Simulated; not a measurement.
Cr (bcc (W type)) was relaxed and computed twice (plane waves, PAW), once with LDA and once with PBEsol.

```csv
,run 1,run 2
cell,"a = 2.814 Å, b = 2.814 Å, c = 2.814 Å, α = 90.00°, β = 90.00°, γ = 90.00°","a = 2.788 Å, b = 2.788 Å, c = 2.788 Å, α = 90.00°, β = 90.00°, γ = 90.00°"
```

Question: Which run used which functional?

Answer: Run 1 is PBEsol, run 2 is LDA.

Began spin-polarised and lost the moments: Cr, bcc (W type) with PBEsol; Cr, bcc (W type) with LDA. The runs used the one-atom primitive cell, which cannot hold chromium's antiferromagnetic order, so both results are for non-magnetic Cr. All cells were relaxed under the symmetry of their starts (and spin orders); stability against distortions was not tested throughout.

Potentials: the earlier of the program's two PAW sets. The files were generated under PBE; for other functionals the program regenerates the frozen cores, and for LDA and PBEsol the local potential too.

The program is a plane-wave DFT code.
